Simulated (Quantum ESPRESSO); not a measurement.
```yaml
crystal:
  lattice:
    - [11.12532, 0.00000, 0.00000]
    - [-5.56266, 9.63481, 0.00000]
    - [0.00000, 0.00000, 3.91535]
  atoms:
    - { symbol: Lu, position: [0.33333, 0.66667, 0.75000] }
    - { symbol: Lu, position: [0.66667, 0.33333, 0.25000] }
    - { symbol: I, position: [0.21567, 0.43135, 0.25000] }
    - { symbol: I, position: [0.78433, 0.56865, 0.75000] }
    - { symbol: I, position: [0.78433, 0.21567, 0.75000] }
    - { symbol: I, position: [0.21567, 0.78433, 0.25000] }
    - { symbol: I, position: [0.56865, 0.78433, 0.25000] }
    - { symbol: I, position: [0.43135, 0.21567, 0.75000] }
```
Geometry: a computed entry of the Materials Project; it was not checked against measured cells. It is LuI3 in P6₃/mmc; whether this form has been observed was not checked. Stability against distortions was not tested. Forces on the atoms reach 0.21 eV/Å at this level. The layers lie 4.2 Å apart; this gap hangs on dispersion, and neither it nor the stacking was checked against the measured crystal. The run has no spin polarisation.

A lattice sum over point charges, one formal value an element (Lu +3, I -1), with no Sternheimer factor, costs far less than a self-consistent run. Taken along the main axis of each site's self-consistent tensor, it gives:

```
site                        V along that axis, point charges (a.u.)
--------------------------  ---------------------------------------
Lu (atoms 1, 2)                                               0.018
I (atoms 3, 4, 5, 6, 7, 8)                                   -0.024
```

Q: How do the values of the PAW reconstruction of the field gradient on a scalar-relativistic PBE ground state (a modified build of Quantum ESPRESSO, JTH datasets) compare?

A: 
```json
[
 {"site": "Lu", "Vzz, PAW (a.u.)": "-1.426", "PAW over point charges": "-81"},
 {"site": "I", "Vzz, PAW (a.u.)": "-2.264", "PAW over point charges": "94"}
]
```
Along that axis the sign differs on Lu.  Cores are frozen. Lu, I had no test against all-electron runs. Spin–orbit coupling is left out, a limit on Lu, I.
